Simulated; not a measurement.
SrHfO3 (cubic perovskite, Pm-3m) at seven volumes, plane-wave PAW PBE, scaled uniformly. One row is withheld.

| V (Å³/atom) | P (GPa) |
|---|---|
| 13.012 | 18.36 |
| 13.441 | 11.23 |
| 13.870 | ? |
| 14.299 | 0.00 |
| 14.728 | -4.40 |
| 15.157 | -8.15 |
| 15.586 | -11.35 |

Q: Fit the shown pressures and predict the withheld one.

A: P = (3/2)B₀(x^(7/2) − x^(5/2))[1 + (3/4)(B′ − 4)(x − 1)] with x = (V₀/V)^(2/3). Least squares on the six rows gives V₀ = 14.299 Å³/atom, B₀ = 159 GPa, B′ = 4.33. At V = 13.870, x = 1.0205 and P = 5.17 GPa. The run itself gave 5.17 GPa.

The first step of the workflow began from a Materials Project structure, measured or hypothetical; the Crystallography Open Database files this formula in space group No. 221, but the cells were not matched. Its standing as an ambient phase is unchecked. The PBE relaxation kept the symmetry of its start; whether a distortion lowers the energy is not shown. No spin polarisation was allowed. Spin–orbit coupling is left out wherever it is not named.

Potentials: the later of the program's two PAW sets.
